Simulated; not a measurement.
Data:

AgI:
```
CELL_PARAMETERS angstrom
      0.00000     3.22502     3.22502
      3.22502     0.00000     3.22502
      3.22502     3.22502     0.00000
ATOMIC_POSITIONS crystal
  Ag 0.00000 0.00000 0.00000
  I  0.25000 0.25000 0.25000
```

This is the PBEsol-relaxed structure.

Q: All from PBEsol (plane waves, PAW), unless another level is named. Estimate the Poisson's ratio.

A: 0.41.

Q: Next, the elastic constants (relaxed ions, GPa)?

A: C11 = 38.9, C12 = 31.9, C44 = 9.9.

Space group F-43m (zinc blende). Symmetry was held in the PBEsol relaxation. No spin polarisation was allowed. Spin–orbit coupling is left out wherever it is not named.

Potentials: the earlier of the program's two PAW sets. The files were generated under PBE; for other functionals the program regenerates the frozen cores, and for LDA and PBEsol the local potential too.
